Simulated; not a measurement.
A starting guess for K$_{2}$S:

```xyz
3
Lattice="0.0000 3.6955 3.6955 3.6955 0.0000 3.6955 3.6955 3.6955 0.0000" Properties=species:S:1:pos:R:3 pbc="T T T"
K      1.8478     1.8478     1.8478
K      5.5433     5.5433     5.5433
S      0.0000     0.0000     0.0000
```

### Question
What pressure does PBEsol (plane waves, PAW) find here?

### Answer
-0.4 GPa.

### Question
Cell and atoms are relaxed under the start's symmetry. What changes?

### Answer
The volume shrinks by 2.2 % and the energy changes by -1 meV/atom; space group Fm-3m. Structure at the end of this first relaxation, on a coarse k-mesh:
```xyz
3
Lattice="0.0000 3.6679 3.6679 3.6679 0.0000 3.6679 3.6679 3.6679 0.0000" Properties=species:S:1:pos:R:3 pbc="T T T"
K      1.8340     1.8340     1.8340
K      5.5019     5.5019     5.5019
S      0.0000     0.0000     0.0000
```

The cell was relaxed with PBEsol under the symmetry of its start.

Potentials: the later of the program's two PAW sets.
